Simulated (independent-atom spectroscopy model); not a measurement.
**Angle-resolved photoemission from 9.6 nm ZnO on Si**

Model calculation of the angle-resolved photoelectron peak ratio of a uniform film on a substrate, with effective attenuation lengths from TPP-2M inelastic mean free paths (nominal band gaps) corrected for elastic scattering by the single-scattering albedo, Dirac-Hartree-Slater cross sections, magic-angle geometry in the dipole approximation. Angles are from the surface normal. Film ZnO (5.58 g/cm³) on Si (2.33 g/cm³), photon energy 9251.7 eV, peaks Zn 2s (film) and Si 1s (substrate).

Attenuation lengths: 10.2 nm for the film peak in the film, 9.48 nm for the substrate peak in the film and 12.1 nm in the substrate.

The ratio is R = R∞·[1 − exp(−d/(L_f cos θ))]/exp(−d/(L_s cos θ)), with L_f and L_s the first two lengths and R∞ = 0.7579 the ratio of the bulk signals, which holds the third.

```csv
emission angle (°),film/substrate ratio
0,1.27
10,1.30
20,1.41
30,1.62
40,2.01
45,2.33
50,2.81
55,3.57
```
